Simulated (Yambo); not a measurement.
Absorption of a free-standing BN monolayer (symmetry P-6m2, slab cell 13.0 Å high) with and without the electron-hole interaction (Yambo, PBEsol bands; 30×30×1 mesh, 3 valence and 3 conduction bands, static screening with 17 bands and a 4 Ry block, scissor 2.67 eV, Tamm-Dancoff, stochastic integration of W near q = 0; field along x).

| E (eV) | Im α, BSE (Å) | Im α, independent quasiparticles (Å) |
|---|---|---|
| 4.30 | 0.16 | 0.01 |
| 4.40 | 0.20 | 0.01 |
| 4.50 | 0.25 | 0.01 |
| 4.60 | 0.32 | 0.01 |
| 4.70 | 0.44 | 0.01 |
| 4.80 | 0.63 | 0.01 |
| 4.90 | 0.97 | 0.02 |
| 5.00 | 1.71 | 0.02 |
| 5.10 | 3.59 | 0.02 |
| 5.20 | 9.31 | 0.02 |
| 5.30 | 13.1 | 0.02 |
| 5.40 | 5.38 | 0.02 |
| 5.50 | 2.35 | 0.02 |
| 5.60 | 1.32 | 0.03 |
| 5.70 | 0.91 | 0.03 |
| 5.80 | 0.78 | 0.03 |
| 5.90 | 0.88 | 0.03 |
| 6.00 | 1.46 | 0.04 |
| 6.10 | 3.22 | 0.04 |
| 6.20 | 2.79 | 0.04 |
| 6.30 | 1.41 | 0.05 |
| 6.40 | 1.18 | 0.06 |
| 6.50 | 0.72 | 0.07 |
| 6.60 | 0.54 | 0.08 |
| 6.70 | 0.42 | 0.09 |
| 6.80 | 0.31 | 0.11 |
| 6.90 | 0.23 | 0.14 |
| 7.00 | 0.20 | 0.18 |
| 7.10 | 0.19 | 0.26 |
| 7.20 | 0.26 | 0.42 |
| 7.30 | 0.31 | 0.82 |
| 7.40 | 0.19 | 1.44 |
| 7.50 | 0.16 | 1.50 |
| 7.60 | 0.20 | 1.70 |
| 7.70 | 0.26 | 2.31 |
| 7.80 | 0.21 | 1.91 |
| 7.90 | 0.17 | 1.74 |
| 8.00 | 0.14 | 2.36 |
| 8.10 | 0.16 | 3.66 |
| 8.20 | 0.17 | 2.91 |
| 8.30 | 0.16 | 3.35 |
| 8.40 | 0.15 | 3.36 |
| 8.50 | 0.16 | 2.98 |
| 8.60 | 0.13 | 2.61 |
| 8.70 | 0.11 | 2.34 |
| 8.80 | 0.11 | 1.94 |
| 8.90 | 0.12 | 1.51 |
| 9.00 | 0.11 | 1.24 |
| 9.10 | 0.10 | 1.15 |
| 9.20 | 0.11 | 1.40 |
| 9.30 | 0.10 | 1.02 |
| 9.40 | 0.12 | 1.00 |
| 9.50 | 0.10 | 1.09 |
| 9.60 | 0.07 | 0.87 |
| 9.70 | 0.07 | 0.68 |
| 9.80 | 0.09 | 0.60 |
| 9.90 | 0.09 | 0.52 |
| 10.00 | 0.09 | 0.52 |
| 10.10 | 0.10 | 0.73 |
| 10.20 | 0.09 | 0.56 |
| 10.30 | 0.08 | 0.51 |
| 10.40 | 0.09 | 0.45 |
| 10.50 | 0.09 | 0.43 |
| 10.60 | 0.09 | 0.37 |
| 10.70 | 0.15 | 0.35 |
| 10.80 | 0.18 | 0.30 |
| 10.90 | 0.12 | 0.28 |
| 11.00 | 0.09 | 0.27 |
| 11.10 | 0.08 | 0.39 |
| 11.20 | 0.08 | 0.38 |

The scissor comes from a G0W0 run whose convergence isn't established. Broadening 0.1 eV. The band window holds all transitions up to 13.5 eV. Fine structure above the onset can come from the mesh.

Geometry relaxed with PBEsol; primitive cell a = 2.5051 Å, b = 2.5051 Å, c = 13.0000 Å, α = 90.00°, β = 90.00°, γ = 120.00°.
